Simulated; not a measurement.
# Bi: stiffness from a series of strains

```
CELL_PARAMETERS angstrom
3.33628 -3.05540 0.00000
3.33628 3.05540 0.00000
-1.15098 0.00000 3.09291
ATOMIC_POSITIONS crystal
Bi 0.25180 0.25180 0.14900
Bi 0.74820 0.74820 0.85100
```

Atoms are numbered in the order listed.

Structure: COD 8100521, as refined from experiment and not relaxed.

No spin–orbit coupling, which matters for the heavy atoms here.

Level of theory: DFT, PBEsol, all-electron LAPW, scalar-relativistic.

Sampling and basis: a Γ-centred 8×8×11 k mesh, Fermi–Dirac smearing of 0.05 eV, basis error target 0.25 meV/atom, no spin polarisation.

The strain is applied along the Cartesian axes of the cell as listed (the other components stay zero). Fractional coordinates are held (clamped ions).

σ is the change of stress from the unstrained cell, whose pressure is 1.22 GPa (positive in compression); in σ tension is positive, so slopes are stress–strain coefficients at that pressure. In a metal the k mesh adds noise.

Only quantities that a quadratic follows smoothly over the whole series are listed; rougher ones are left out.

| εzz | σzz (GPa) | σxx (GPa) |
| --- | --- | --- |
| -0.0300 | -3.44 | -1.48 |
| -0.0200 | -2.25 | -0.91 |
| -0.0100 | -1.10 | -0.42 |
| 0.0000 | 0.00 | 0.00 |
| 0.0100 | 1.01 | 0.39 |
| 0.0300 | 2.79 | 1.15 |

(1) Fit the series and read off the stiffness at zero strain.

(2) One run, at εzz = 0.0200, is withheld. Predict its row.

Answers

(1) Least-squares fits y = p0 + p1 x + p2 x² to the rows give σzz (GPa): p1 = 104, p2 = -350; σxx (GPa): p1 = 43.3, p2 = -190. So C33 = 104 GPa and C13 = 43 GPa, for these axes.

(2) The fits give 1.93, 0.80; the run gave 1.93, 0.77.

Timing: 7 timed runs behind this (inputs of 2 atoms) took 1.8 to 2.8 min of wall time each (median 1.8 min), on one thread of Arm Neoverse V1. Launch command: `dft run input.yaml --threads 1 --pin off --max-ram 3072MiB --backend cpu --events-out ev --progress --plain --runs-dir out`. The hosts were shared, and the program was a development build.
